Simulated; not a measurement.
Input file for the unnamed code:

Unnamed-code input:
```yaml
crystal:
  lattice:
    - [0.0, 1.9, 1.9]
    - [1.9, 0.0, 1.9]
    - [1.9, 1.9, 0.0]
  atoms:
    - { symbol: Rh, position: [0.0, 0.0, 0.0] }
kpoints:
  mp_grid: { grid: [15, 15, 15] }
hamiltonian:
  xc: r2scan
  pseudopotentials: { paw: { folder: ./paw }, kind: paw }
scf:
  occupations: { method: gaussian, width: 0.1 }
relax:
  f_tol: 0.02
  max_steps: 150
  cell: {}
output: { eigenvalues: true }
```

Output (shortened):

```
Relaxation: its limit of steps is 150 (relax.max_steps)
Pseudopotentials: kind: paw
Pseudopotential: Rh, paw, valence charge 17
Functional definition: r2SCAN
Crystal: 1 atoms, lattice volume = 13.718 Å³
Basis set: ecut = 500 eV, 339 PW (Γ), exchange–correlation on 80×80×80 points (64 copies of the dense FFT grid, shifted against one another)
Bands: 13, of which v1, the nominal top of the filled ones, is band 9 counted from 1 (8 counted from 0)
Symmetry: 48 space group operations
Space group: Fm-3m (ITA 225), of the structure as read, at distance tolerance 2.4e-5 Å
k-points: 120 of 3375
PAW frozen core: Rh, regenerated for the run's functional
Initial density: superposition of atomic densities (chi_scale 0.1, normalization cell)
Initial wavefunctions: pseudopotential atomic-orbital guess
Eigensolver: davidson
Functional: x = r2scan, c = r2scan; τ floored in thin density (d = 2e-4 eV/Å³)
SCF iter   1: F=—  HF=-6415.647439 eV  |F-HF|=—  |Δ(HF+E_count)|=         —  Δρ=1.00e-1  dr2=1.28e0  dr2_τ=2.80e-2  ethr=3.10e-3  ⟨swp⟩=5.1  Hψ=8507  notcnv=0
all-band conjugate gradients solve this SCF's bands
preconditioner: auto → none
SCF iter   2: F=—  HF=-6415.323400 eV  |F-HF|=—  |Δ(HF+E_count)|=   3.24e-1  Δρ=3.44e-2  dr2=8.01e-2  dr2_τ=5.40e-2  ethr=3.10e-3  ⟨swp⟩=2.3  Hψ=3887  notcnv=0  defer=37
SCF iter   3: F=—  HF=-6415.315876 eV  |F-HF|=—  |Δ(HF+E_count)|=   7.52e-3  Δρ=1.40e-2  dr2=8.21e-3  dr2_τ=1.20e-3  ethr=4.71e-4  ⟨swp⟩=2.4  Hψ=2914  notcnv=0  defer=37
SCF iter   4: F=—  HF=-6415.320534 eV  |F-HF|=—  |Δ(HF+E_count)|=   4.66e-3  Δρ=1.93e-3  dr2=3.28e-4  dr2_τ=3.56e-5  ethr=4.83e-5  ⟨swp⟩=2.2  Hψ=2434  notcnv=0  defer=37
SCF iter   5: F=—  HF=-6415.320485 eV  |F-HF|=—  |Δ(HF+E_count)|=   4.89e-5  Δρ=1.85e-4  dr2=1.35e-6  dr2_τ=5.39e-7  ethr=1.93e-6  ⟨swp⟩=2.7  Hψ=2445  notcnv=0  defer=37
SCF iter   6: F=—  HF=-6415.320484 eV  |F-HF|=—  |Δ(HF+E_count)|=   8.19e-7  Δρ=6.75e-5  dr2=5.05e-7  dr2_τ=6.20e-8  ethr=5.88e-10  ⟨swp⟩=7.7  Hψ=8304  notcnv=0
SCF iter   7: F=-6415.320484 eV  HF=-6415.320484 eV  |F-HF|=7.19e-9  |Δ(HF+E_count)|=   9.90e-8  Δρ=1.04e-5  dr2=1.25e-8  dr2_τ=5.43e-10  ethr=5.88e-10  ⟨swp⟩=2.4  Hψ=5328  notcnv=0
SCF 1 converged in 7 iterations: F = -6415.320484 eV  dr2 = 1.25e-8
relax step   1: F+E_penalty+E_count = -6415.32048435 eV  Δ(F+E_penalty+E_count) = +0.000e0 eV  max|allowed force component| = 0.000e0 eV/Å  Δτ_max = 0.0000 Å  P = -0.034 GPa  Ω = 13.718 Å³  (7 SCF iters, dr2 threshold 1.00e-7 eV, accepted)
Crystal: 1 atoms, lattice volume = 13.718 Å³
Initial density: handed on by an earlier stage of this run
Initial wavefunctions: pseudopotential atomic-orbital guess (no wavefunctions were taken with the density)
iter 1 solved again at ethr=3.92e-8 eV; its pass at ethr=3.10e-3 eV (dr2=6.66e-6 eV) is discarded
SCF iter   1: F=—  HF=-6415.320486 eV  |F-HF|=—  |Δ(HF+E_count)|=         —  Δρ=1.04e-5  dr2=1.23e-8  dr2_τ=5.69e-10  ethr=3.92e-8  ⟨swp⟩=2.8  Hψ=12741  notcnv=0
preconditioner: auto → none
SCF iter   2: F=—  HF=-6415.320484 eV  |F-HF|=—  |Δ(HF+E_count)|=   2.00e-6  Δρ=3.55e-6  dr2=7.28e-10  dr2_τ=5.41e-10  ethr=7.26e-11  ⟨swp⟩=2.1  Hψ=2433  notcnv=0
SCF iter   3: F=—  HF=-6415.320484 eV  |F-HF|=—  |Δ(HF+E_count)|=  1.82e-10  Δρ=1.78e-6  dr2=1.27e-10  dr2_τ=1.19e-11  ethr=4.28e-12  ⟨swp⟩=2.1  Hψ=2170  notcnv=0
SCF iter   4: F=-6415.320484 eV  HF=-6415.320484 eV  |F-HF|=4.55e-12  |Δ(HF+E_count)|=  2.72e-10  Δρ=3.29e-7  dr2=8.48e-12  dr2_τ=7.14e-13  ethr=1.00e-12  ⟨swp⟩=3.8  Hψ=6564  notcnv=0
SCF 2 converged in 4 iterations: F = -6415.320484 eV  dr2 = 8.48e-12
relax step   2: F+E_penalty+E_count = -6415.32048435 eV  Δ(F+E_penalty+E_count) = -5.552e-9 eV  max|allowed force component| = 0.000e0 eV/Å  Δτ_max = 0.0000 Å  P = -0.034 GPa  Ω = 13.718 Å³  stress off target by 3.41e-2 GPa  SCF on the basis re-selected at this cell (its energy is not comparable with the rows above)  (4 SCF iters)
basis re-selected at this cell: Δ(F+E_penalty+E_count) = -5.552e-9 eV, ΔP = +0.000 GPa vs the last step
SCF converged after 4 iterations
Stability not checked (too_few_readings)
Free energy (F): -6415.320484 eV
Harris-Foulkes:  -6415.320484 eV  (|F-HF|=4.55e-12)
Internal energy: -6415.314187 eV  (E = F + TS)
E sigma→0 (E₀):  -6415.317336 eV
Entropy (-TS):   -0.006297 eV (-6.297 meV/atom)
Fermi energy:    22.301757 eV
--- Per-component energies (eV) ---
  E_band       = -101.306002
  E_kinetic    = 537.463348
  E_local      = -1469.272235  (includes V_loc(G=0)·N_el)
  E_nonlocal   = 298.784228
  E_hartree    = 546.038728
  E_xc         = -195.260898
  E_vxc        = -283.945572  (∫ρ·V_xc dr)
  E_paw        = -3622.185219  (= ΣΔE_a)
  E_vpaw       = -296.185885  (= ΣTr[D̂ρ^β])
  E_aug_tail   = -0.000044  (compensation charges beyond the density's cutoff)
  E_vtau       = 19.772814  (kinetic-family band-sum trace: ∫τ·v_τ [+ j·A + Jᵃ·Aᵃ] dr)
  E_ewald      = -2510.512139
  E_core_change = -0.369956  (= ΣΔE_core)
  E_smearing   = -0.006297  (= −TS)
  E_closure    = 0.000000  (closes the sum)
  Σ components = -6415.320484   (vs F -6415.320484, Δ=0.00e0)
  [band-id]    e_kinetic+e_local+e_nonlocal+2·e_hartree+e_vxc+e_vpaw+e_augmentation_tail+e_vtau = -101.305890   (vs E_band -101.306002, Δ=1.13e-4)
--- Forces (eV/Å), atoms counted from 1 ---
  atom   1  Rh     0.00000000     0.00000000     0.00000000
  max |Σ_I F_I| component: 0.0 eV/Å
--- Stress (GPa, compression-positive) ---
       -0.034089       0.000000       0.000000
        0.000000      -0.034089       0.000000
        0.000000       0.000000      -0.034089
  P = ⅓ Tr σ = -0.0341 GPa (-0.341 kbar)
  The stress holds the Pulay correction. Without it, at fixed plane waves, as pw.x and ABINIT print it: P = -0.0664 GPa
  The stress includes an estimate of the error left by incomplete SCF convergence (largest component -0.0004 GPa).
--- Band table (eV; the first three rows and the last of 120) ---
  k-point 0: bands = ["-58.8770", "-25.5023", "-25.5023", "-25.5023", "14.1269", "19.1056", "19.1056", "19.1056", "21.2056", "21.2056", "38.7784", "44.4147", "44.4147"]
  k-point 1: bands = ["-58.8717", "-25.5373", "-25.5070", "-25.5070", "14.3131", "19.0242", "19.1782", "19.1782", "21.1663", "21.1663", "39.0421", "43.4948", "44.6821"]
  k-point 2: bands = ["-58.8567", "-25.6357", "-25.5204", "-25.5204", "14.8336", "18.8415", "19.3522", "19.3522", "21.1011", "21.1011", "39.7049", "41.6805", "45.4497"]
  k-point 119: bands = ["-58.7132", "-26.0381", "-26.0024", "-25.7885", "17.0890", "18.0659", "18.6504", "21.0287", "23.2549", "32.0708", "32.1521", "34.5625", "36.0257"]
  band table: 13 of 13 bands, residual norms ≤ 1.0e-3 eV
--- Relaxed structure (1 steps of the walk, 1 accepted, 1 SCFs on fresh bases) ---
  F+E_penalty+E_count = -6415.32048435 eV   max|allowed force component| = 0.000e0 eV/Å   (the final SCF, on the basis selected at the relaxed cell)
to start a new deck from the relaxed geometry:
  cell:  # Å, volume = 13.7180 Å³
    - [0.0, 1.9, 1.9]
    - [1.9, 0.0, 1.9]
    - [1.9, 1.9, 0.0]
  atoms:
    - { symbol: Rh, position: [0.0, 0.0, 0.0] }
```

Cost: roughly 5 core-seconds on shared cores.

The cell was relaxed with r²SCAN under the symmetry of its start. No spin polarisation was allowed. Spin–orbit coupling is left out wherever it is not named.

Potentials: the earlier of the program's two PAW sets. The files were generated under PBE; for other functionals the program regenerates the frozen cores, and for LDA and PBEsol the local potential too.

The unnamed code is a plane-wave DFT program.
